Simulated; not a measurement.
Question: Each is relaxed and computed with an electronic-structure code at the r²SCAN level (PAW). Which is the only metal?
A) BP, zinc blende
B) BN, zinc blende
C) Mg2BBrN2, C2/c (Mg on 8f, B on 4e, Br on 4e, N on 8f)
D) TmB2, P6/mmm (B on 2d, Tm on 1a)

Answer: D, TmB2, P6/mmm (B on 2d, Tm on 1a). TmB2: metal; Mg2BBrN2: gap 3.97 eV (indirect); BP: gap 1.41 eV (indirect); BN: gap 5.00 eV (indirect). Caveat: open 4f shells can settle in a state that is not the lowest. Spin orders computed, not proven ground states: TmB2, P6/mmm (B on 2d, Tm on 1a) ferromagnetic. Standing as an ambient phase not checked: TmB2, P6/mmm (B on 2d, Tm on 1a); Mg2BBrN2, C2/c (Mg on 8f, B on 4e, Br on 4e, N on 8f). All cells were relaxed under the symmetry of their starts (and spin orders); stability against distortions was not tested throughout. No Hubbard U is applied. Scalar-relativistic: spin–orbit coupling is off unless named, which matters more the heavier the elements.

Potentials: the later of the program's two PAW sets.
